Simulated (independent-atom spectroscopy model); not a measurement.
**X-ray reflectivity of Si₃N₄ / Si**

Calculated: specular X-ray reflectivity by Parratt recursion with Névot-Croce roughness and Henke factors; no beam divergence or background; θ is the grazing angle of incidence, not 2θ. Photon energy 6930.3 eV; layers from the top.

```
layer  density (g/cm³)  thickness (nm)  roughness of its top (nm)
Si₃N₄             2.81            7.56                       0.99
   Si             2.33       substrate                          1
```

(θ (°), log₁₀ R): (0.100, -0.01), (0.150, -0.01), (0.200, -0.02), (0.250, -0.06), (0.300, -0.72), (0.350, -1.11), (0.400, -1.44), (0.450, -1.74), (0.500, -2.03), (0.550, -2.33), (0.600, -2.62), (0.650, -2.90), (0.700, -3.14), (0.750, -3.32), (0.800, -3.45), (0.850, -3.54), (0.900, -3.62), (0.950, -3.72), (1.000, -3.84), (1.050, -3.98), (1.100, -4.15), (1.150, -4.34), (1.200, -4.54), (1.250, -4.76), (1.300, -4.98), (1.350, -5.18), (1.400, -5.34), (1.450, -5.45), (1.500, -5.54), (1.550, -5.63), (1.600, -5.73), (1.650, -5.85), (1.700, -5.99), (1.750, -6.16), (1.800, -6.35), (1.850, -6.56), (1.900, -6.79), (1.950, -7.03), (2.000, -7.25), (2.050, -7.44), (2.100, -7.59), (2.150, -7.72), (2.200, -7.83), (2.250, -7.95), (2.300, -8.09), (2.350, -8.25), (2.400, -8.43), (2.450, -8.64), (2.500, -8.88)

The reflectivity stays below one half from 0.3° on. Away from its ends the grid shows no minima deeper than 0.02 in log₁₀ R, and log₁₀ R is -8.9 at 2.5°.
